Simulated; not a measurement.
With the unnamed program at the LDA level (PAW), BN in the hexagonal phase (P6_3/mmc; B on 4f, N on 4f) relaxes to a = 2.488 Å, c = 13.643 Å. B has 3 nearest neighbours from 1.44 Å (trigonal planar); N has 3 nearest neighbours from 1.44 Å (trigonal planar). Its formation energy from the elements is -1.46 eV/atom, with no fitted shifts.

The Kohn–Sham gap is 3.68 eV (indirect). The valence maximum lies on the K–Γ line, 5 % of the way from K and the conduction minimum at M (3 equivalent valleys). Electrons at the band edge weigh 0.24, 0.83, 2.6 mₑ (principal values). The hole mass is 0.60, 2.6, 5.5 mₑ (principal values).

Perturbation theory gives ε∞ = 4.74 (xx = yy), 2.56 (zz). Born charges are B +2.03, N -2.03 e. The phonon dispersion is unstable, down to 30i cm⁻¹. Without the LO–TO term the highest mode at Γ lies at 171.9 meV.

The cell is a constructed one: a structure type filled with these elements. Its sites differ from those of the usual phase in this space group: another stacking or structure type. The LDA relaxation kept the symmetry of its start; phonons on a q-mesh show weakly imaginary modes. The volume moved by 53 % from the start of the relaxation. A crystal of weakly bound layers computed without a dispersion correction: the cell and the soft elastic constants depend strongly on that. The references are the lowest solids computed at this level, not always the standard phases (solids in place of the gases).

Potentials: the later of the program's two PAW sets.
